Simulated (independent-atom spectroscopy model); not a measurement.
# X-ray fluorescence of Sr₃AlO₄F

Material: Sr₃AlO₄F, density 4.705 g/cm³ (from a DFT-relaxed cell). Simulated primary fluorescence of a thick homogeneous sample (Sherman equation, xraylib cascade cross sections); no secondary enhancement or detector response. Only a fixed set of main lines is modelled (Kα, Kβ; from Sc Lℓ, Lη, Lα, Lβ1-4,6,15, Lγ1-3; from Gd Mα and Mβ, which are rough), and Siegbahn partners within 80 eV are merged at their weighted mean. Lines under 1 keV or 0.3 % are left out.

Conditions: 15 keV photons, incidence 45°, take-off 45° from the surface.

```csv
energy (keV),assignment,relative intensity,depth (μm)
1.487,"Al Kα1,2",8.4,1.1
1.582,Sr Lℓ,2.9,1.0
1.649,Sr Lη,1.3,1.2
1.806,"Sr Lα1,2",100.0,1.4
1.872,Sr Lβ1,52.6,1.6
1.902,Sr Lβ6,0.67,1.6
1.943,"Sr Lβ3,4",7.0,0.63
2.196,"Sr Lγ2,3",0.91,0.65
```

The depth is the 1/e sampling depth of each line in this geometry.

Task: How do the shares of the listed intensity compare with the atomic fractions?

Result: Sr: 95.2 % of the intensity, 33.3 % of the atoms; Al: 4.8 % of the intensity, 11.1 % of the atoms. Excitation, fluorescence yield and absorption in the matrix differ from line to line. No peak is listed for O, F (not excited, outside the range or under the cut).
